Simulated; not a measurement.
**Zn₄SnN₄ — quadrupolar parameters**

The cell is a Materials Project structure (computed, not necessarily an observed phase).

Space group P-1 (No. 2); a = 5.8659, b = 5.9920, c = 8.6971 Å, α = 89.75°, β = 73.75°, γ = 88.98°.

```csv
site,Wyckoff,site symmetry,x,y,z
Zn1,2i,1,0.7684,0.6561,0.8464
Zn3,2i,1,0.2006,0.8698,0.9476
Zn5,2i,1,0.1702,0.6541,0.4533
Zn7,2i,1,0.4916,0.1366,0.3758
Sn,2i,1,0.7191,0.6166,0.2346
N11,2i,1,0.4702,0.8061,0.4049
N13,2i,1,0.8502,0.8002,0.0267
N15,2i,1,0.5541,0.3243,0.1852
N17,2i,1,0.0143,0.5060,0.6705
```

One atom of each set is listed.

Level of theory: DFT, r2SCAN, plane waves and PAW, scalar-relativistic, 500 eV cutoff, Γ-centred 5×5×4 k-points, Fermi–Dirac smearing 0.02 eV.

V_zz is the principal component of the electric field gradient with the largest magnitude, η = (V_xx − V_yy)/V_zz and C_Q = eQV_zz/h.

⁶⁷Zn: I = 5/2, Q = 122.0 mb; ¹⁴N: I = 1, Q = 20.44 mb. Quadrupole moments are those of Pyykkö's year-2017 table.

Question: What field gradients does the calculation give at each kind of site?

Answer: 

```
site  atoms                          first shell  V_zz (10²¹ V/m²)     η  C_Q (MHz)
 Zn1      2                   3 N at 1.97–1.99 Å             19.22  0.07       56.7
 Zn3      2                   3 N at 1.94–2.03 Å             18.36  0.35       54.2
 Zn5      2                   3 N at 1.93–2.06 Å             18.76  0.38       55.3
 Zn7      2                   3 N at 1.95–2.01 Å             18.74  0.32       55.3
  Sn      2                   4 N at 2.07–2.12 Å              4.61  0.78          –
 N11      2  3 Zn at 1.93–2.01 Å, 1 Sn at 2.09 Å              2.69  0.48       1.33
 N13      2  3 Zn at 1.97–2.03 Å, 1 Sn at 2.07 Å              3.00  0.44       1.48
 N15      2  3 Zn at 1.94–1.99 Å, 1 Sn at 2.12 Å              1.77  0.39      0.875
 N17      2  3 Zn at 1.99–2.06 Å, 1 Sn at 2.08 Å              2.45  0.28       1.21
```

At Zn1, Zn3, Zn5 and Zn7 V_zz stands upright on the plane through its three neighbours (within 3°) in each case. At N11, N13 and N17 V_zz points along its one bond to Sn (within 10°) in each case.

Sn has no stable isotope with a ground-state quadrupole moment in the table, so no C_Q is given.

Without spin–orbit coupling (the program notes it for Sn) the gradients can shift by some per cent, and by up to a factor of two, as the program warns. With these PAW files V_zz is typically within 2 to 3 % of all-electron values, but misses above 10 % occur on Sn, Zn. With a gap of 0.4 eV on this mesh, the gradients can still move by some per cent as the k-mesh gets denser.

Hardware: 2 threads of Intel Xeon Processor @ 2.50GHz (Skylake/Cascade Lake) (x86_64; 62 cores open to the job, memory cap 5.0 GiB, no GPU), a shared host with a load of 0.9 a core. Wall time 6.3 min, CPU time 8.1 min, peak memory 2 GiB.
